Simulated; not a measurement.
What DFT gives for TeO2

```
Te O
1.0
     0.00000    2.94137    2.94137
     2.94137    0.00000    2.94137
     2.94137    2.94137    0.00000
Te O
1 2
Direct
  0.00000 0.00000 0.00000
  0.25000 0.25000 0.25000
  0.75000 0.75000 0.75000
```

Level: PBE, spin-orbit coupling; 420 eV; 10×10×10 Γ-centred mesh; fermi-dirac occupations (width 0.1 eV); the program, fixed geometry.

The state carries no moments; the state need not be the lowest.

**Stress.** The pressure is -22.7 GPa (compression positive), so with the atoms held at these fractions the cell would first shrink.
**Charges.** Bader charges in e: Te +1.88, O -0.94. In the mean Te gives up most and O takes most.
**Forces.** The forces vanish by the symmetry of the sites.
**Formation energy.** -0.27 eV an atom against the elements' usual phases (free molecules for gases, crystals otherwise, with no correction for O₂ or N₂), so it is bound against them; other compounds may still compete. Relaxing would lower it.
**Electronic structure.** The gap is 0.42 eV, indirect (the least direct gap found is 0.77 eV).
**Band edges.** Within 0.7 eV of the edges, the states project mainly on O p (93 %) below the gap and on Te p (66 %) and O p (22 %) above it.

Origin: a known structure type with other elements, at an estimated volume, so it need not be a known compound. Caveats: atoms or cell far from equilibrium.

The run behind this (3 atoms in its input) took 24 s of wall time on 2 threads (processor not recorded). The program was a development build.
